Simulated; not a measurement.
## CaGaSi, first-principles data

CaGaSi:
```yaml
crystal:
  lattice:
    - [4.14977, 0.00000, 0.00000]
    - [-2.07489, 3.59381, 0.00000]
    - [0.00000, 0.00000, 4.36403]
  atoms:
    - { symbol: Ca, position: [0.66667, 0.33333, 0.00000] }
    - { symbol: Ga, position: [0.00000, 0.00000, 0.50000] }
    - { symbol: Si, position: [0.33333, 0.66667, 0.50000] }
```

Space group P-6m2 (No. 187); conventional cell a = 4.1498 Å, b = 4.1498 Å, c = 4.3640 Å, α = 90.00°, β = 90.00°, γ = 120.00°.

Method: DFT-PBE with PAW potentials. Geometry: relaxed at this level of theory. Other levels are named where they apply.

Cell and energy:

```
Property                                                             Value
-----------------------------------------------------  -------------------
Volume per atom                                                   21.69 Å³
Density                                                         3.52 g/cm³
Formation energy from the elements (no fitted shifts)  -43 kJ/mol of atoms
```

Electronic structure:

```
Item                                                                         Value
------------------------------------  --------------------------------------------
Electronic character                                             metallic (no gap)
Density of states at the Fermi level  0.31 states/eV per atom (mean over ±0.08 eV)
Gap with spin–orbit coupling                                       none (metallic)
```

Mechanics:

```
Property                                                                                          Value
--------------------------------------------  ---------------------------------------------------------
Bulk modulus (Birch–Murnaghan fit)                                                             52.8 GPa
Pressure derivative B′                                                                              4.1
Elastic constants (relaxed ions, GPa)         C11 = 142, C12 = 55.1, C13 = 18.2, C33 = 79.7, C44 = 35.6
Mechanical stability                                             stable (all eigenvalues of C positive)
Hill bulk and shear moduli                                                            56.9 and 40.3 GPa
Young's modulus                                                                                97.9 GPa
Poisson's ratio                                                                                    0.21
Debye temperature from the elastic constants                                                      400 K
```

Phonons:

```
Quantity                                                 Value
-----------------------------  -------------------------------
Highest zone-centre frequency                        371 cm^-1
Zone-centre stability          unstable, softest mode 24i cm⁻¹
```

Charges:

```
Property                                Value
-------------  ------------------------------
Bader charges  Ca +1.31, Ga -0.47, Si -0.84 e
```

The first step of the workflow began from a Materials Project structure, measured or hypothetical; the Crystallography Open Database copy checked does not list it. With Ga and Si taken as one species the cell has the higher symmetry P6/mmm, so it may be an ordered model of a mixed-site phase. Whether it is the stable phase at ambient conditions was not checked. Symmetry was held in the PBE relaxation; of distortions, only those at the zone centre were tested, and some modes there are weakly imaginary. As this level gives no gap, shear constants depend on the k-mesh and smearing (Fermi–Dirac, 0.1 eV here). As this level gives no gap, phonon frequencies hold no LO–TO term and depend on the k-mesh and smearing (Fermi–Dirac, 0.1 eV here). The references are the lowest solids computed at this level, not always the standard phases. Scalar-relativistic: spin–orbit coupling is off unless named, which matters more the heavier the elements.

Potentials: the later of the program's two PAW sets.
